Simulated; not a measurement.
B as a free-standing sheet: computed properties

B:
```
B
1.0
    1.44904    -4.19198     0.00000
    1.44904     4.19198     0.00000
    0.00000     0.00000    26.00000
B
4
Direct
  0.79494   0.20506   0.50000
  0.59620   0.40380   0.50000
  0.40380   0.59620   0.50000
  0.20506   0.79494   0.50000
```
The layer is periodic in x and y and isolated along z.

Method: r²SCAN+D4 (plane waves, PAW). Lattice and atoms are relaxed at this level; other levels are named.

Structure:

* **In-plane lattice**: a = 4.435 Å, b = 4.435 Å, γ = 141.9°
* **Distance between the outermost nuclei**: 0.00 Å

Electronic structure:

- Electronic character = metallic
- Work function = 4.82 eV

Space group Cmmm (χ3 borophene-type). The layer was typed in or built on a layer type; whether it exists free-standing was not checked. It is flat by the symmetry kept. Symmetry was held in the r²SCAN+D4 relaxation; whether a distortion lowers the energy is not shown.

Potentials: the later of the program's two PAW sets.
